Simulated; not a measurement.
# Is this CrCoGe structure a true minimum?

It was reached by relaxing an invented guess, and it needn't be the stable form of this composition.

Method: DFT PBE, scalar-relativistic, plane waves, PAW. Plane waves to 420 eV, a k mesh through Γ of 18×12×10 on the computed 3-atom cell and Gaussian smearing (0.10 eV); no spin polarisation.

The cell below (3 atoms, space group Pmm2 (No. 25)) is relaxed within its symmetry.

```xyz
3
Lattice="2.5413 0.0000 0.0000 0.0000 4.2605 0.0000 0.0000 0.0000 4.4087" Properties=species:S:1:pos:R:3 pbc="T T T"
Cr    0.0000    0.0000    4.0279
Co    0.0000    0.0000    1.6867
Ge    0.0000    2.1302    2.7711
```

For the test a repeat of it with 6 atoms (edges 2.54, 4.41, 8.52 Å) was strained at random (σ = 1.5 % a component), the atoms were moved at random (σ = 0.10 Å), and all was relaxed again on a coarse 8×6×4 mesh (in the run’s order of axes) with 0.20 eV smearing, with no symmetry imposed.


Question: Does it come back?

Answer: It doesn't return. The energy falls by 785 meV/atom on that mesh, the volume changes by -21.5 %, and the end has space group P2/m (No. 10) at a loose tolerance. Relaxed again on a 14×10×6 mesh with 0.10 eV smearing, the new structure lies 783 meV/atom below the first (mesh in the axes of the run's cell; the cell below is made exact in the group named). Space group P2/m (No. 10), monoclinic, a = 2.648 Å, b = 4.242 Å, c = 6.712 Å, β = 97.2°. Cr has 1 Cr at 2.34 Å, 4 Ge at 2.42–2.62 Å, 2 Co at 2.59 Å, 2 Cr at 2.65 Å, 2 Co at 2.76 Å and 1 Cr at 3.03 Å; Co has 4 Ge at 2.38–2.53 Å, 2 Cr at 2.59 Å, 3 Co at 2.59–2.65 Å and 2 Cr at 2.76 Å; Ge on its first site has 2 Co at 2.38 Å, 4 Cr at 2.42 Å, 2 Co at 2.53 Å and 2 Ge at 2.65 Å; Ge on its second site has 4 Co at 2.49 Å, 4 Cr at 2.52–2.62 Å and 2 Ge at 2.65 Å.

```cif
data_structure
_symmetry_space_group_name_H-M 'P2/m'
_symmetry_Int_Tables_number 10
_cell_length_a 2.6484
_cell_length_b 4.2422
_cell_length_c 6.7124
_cell_angle_alpha 90.000
_cell_angle_beta 97.167
_cell_angle_gamma 90.000
_cell_volume 74.82
loop_
_atom_site_label
_atom_site_type_symbol
_atom_site_symmetry_multiplicity
_atom_site_Wyckoff_symbol
_atom_site_fract_x
_atom_site_fract_y
_atom_site_fract_z
_atom_site_occupancy
Cr1 Cr 2 n 0.06543 0.50000 0.83046 1
Co1 Co 2 m 0.45294 0.00000 0.68984 1
Ge1 Ge 1 a 0.00000 0.00000 0.00000 1
Ge2 Ge 1 h 0.50000 0.50000 0.50000 1
```

Wall time of the runs with 3 to 6 atoms in the input, where recorded: PBE single point (2 runs), 8 to 9.8 s each; PBE cell relaxation (3 runs), 62 s to 4.6 min each. They ran on 4 threads of Intel Xeon Platinum 8259CL (Skylake/Cascade Lake). Launch command: `dft run input.yaml --threads 4 --pin off --max-ram 8192MiB --backend cpu --events-out ev --progress --plain --runs-dir out`. Each time covers all that its run computed. The hosts were shared with other jobs. The program was a development build.
